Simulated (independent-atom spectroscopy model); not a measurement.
# Ion backscattering of Mo₂WS₆

Material: Mo₂WS₆, density 3.851 g/cm³ (from a DFT-relaxed cell). Simulated ion backscattering from a thin film (Rutherford cross sections with L'Ecuyer screening, mean atomic weights, no energy loss or resonances); ideal resolution, and atoms about as light as the ion give no peak.

Conditions: 2 MeV ⁴He ions, scattering angle 170°.

```csv
energy (keV),assignment,relative intensity,kinematic factor,cross section (b/sr)
1215,S,27.6,0.6076,0.326
1695,Mo,64.8,0.8473,2.30
1834,W,100.0,0.9172,7.09
```

**Question.** How do the shares of the listed intensity compare with the atomic fractions?

**Answer.** W: 52.0 % of the intensity, 11.1 % of the atoms; Mo: 33.7 % of the intensity, 22.2 % of the atoms; S: 14.3 % of the intensity, 66.7 % of the atoms. The Rutherford cross section grows roughly as Z².
